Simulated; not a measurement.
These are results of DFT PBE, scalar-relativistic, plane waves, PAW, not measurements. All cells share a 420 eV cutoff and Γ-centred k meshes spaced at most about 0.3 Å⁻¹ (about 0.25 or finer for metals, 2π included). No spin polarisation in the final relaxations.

Formation energies are uncorrected and refer to the elements' standard structures at the same level (O₂ as a molecule).

A relaxed structure of MgNbO3 has 18.35 Å³/atom, −0.46 eV/atom against the elements, no gap on its mesh:

```yaml
crystal:
  lattice:
    - [4.18079, 0.00000, 0.00000]
    - [-2.09040, 3.62067, 0.00000]
    - [0.00000, 0.00000, 6.06038]
  atoms:
    - { symbol: Mg, position: [0.00000, 0.00000, 0.00000] }
    - { symbol: Nb, position: [0.00000, 0.00000, 0.50000] }
    - { symbol: O, position: [0.50000, 0.00000, 0.50000] }
    - { symbol: O, position: [0.00000, 0.50000, 0.50000] }
    - { symbol: O, position: [0.50000, 0.50000, 0.50000] }
```

Question: Zr takes the place of Nb on the same sites, and the cell is relaxed. What changes?

Answer: MgZrO3 has a = 4.290 Å, c = 6.316 Å: 20.13 Å³/atom, −0.81 eV/atom against the elements, no gap on its mesh. The volume per atom changes by +9.7 % and the formation energy by -0.35 eV/atom (from unrounded values). Covalent radii: Nb 1.64 Å, Zr 1.75 Å; electronegativities 1.60 and 1.33. The cell follows the size of the atom. Around Mg lie 2 Zr at 3.16 Å; Zr is surrounded by 6 O at 2.14 Å and 2 Mg at 3.16 Å; around O lie 2 Zr at 2.14 Å and 4 O at 2.14 Å.

```yaml
crystal:
  lattice:
    - [4.28986, 0.00000, 0.00000]
    - [-2.14493, 3.71513, 0.00000]
    - [0.00000, 0.00000, 6.31607]
  atoms:
    - { symbol: Mg, position: [0.00000, 0.00000, 0.00000] }
    - { symbol: Zr, position: [0.00000, 0.00000, 0.50000] }
    - { symbol: O, position: [0.50000, 0.00000, 0.50000] }
    - { symbol: O, position: [0.00000, 0.50000, 0.50000] }
    - { symbol: O, position: [0.50000, 0.50000, 0.50000] }
```

The two cells were relaxed from separate starts that ended on the same group and sites; neither need be the stable form of its compound. In MgNbO3 P6/mmm an odd number of electrons in the primitive cell allows no gap without spin; a larger cell or a magnetic state could open one. Cells relaxed within their symmetry can be saddle points.

Of two of the runs behind this (PBE cell relaxation; inputs of 5 atoms), the shorter took 25 s of wall time and the longer 58 s, on one thread of AMD EPYC 9R45 (Zen 5) or Intel Xeon Platinum 8488C (Sapphire Rapids). Launch command: `dft run input.yaml --threads 1 --pin off --max-ram 2560MiB --backend cpu --events-out ev --progress --plain --runs-dir out`. The hosts were shared with other jobs. The program was a development build.
